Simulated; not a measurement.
BN (NiAs type, P6_3/mmc) at seven volumes, PBEsol in a plane-wave PAW code, shape and atoms relaxed at each. One row is withheld.

```csv
V (Å³/atom),P (GPa)
4.865,43.82
5.025,27.03
5.185,12.54
5.346,0.01
5.506,-10.84
5.667,-20.21
5.827,?
```

Task: Fit the shown pressures and predict the withheld one.

Result: P = (3/2)B₀(x^(7/2) − x^(5/2))[1 + (3/4)(B′ − 4)(x − 1)] with x = (V₀/V)^(2/3). Least squares on the six rows gives V₀ = 5.346 Å³/atom, B₀ = 388 GPa, B′ = 3.86. At V = 5.827, x = 0.9442 and P = -28.31 GPa. The run itself gave -28.33 GPa.

A made-up cell: these elements were put on the sites of a structure type. Its sites differ from those of the usual phase in this space group: another stacking or structure type. The cell was relaxed with PBEsol under the symmetry of its start. At this level the phase is dynamically unstable (imaginary phonons). Its formation energy is positive at this level, so the cell may be metastable or incomplete.

Potentials: the later of the program's two PAW sets.
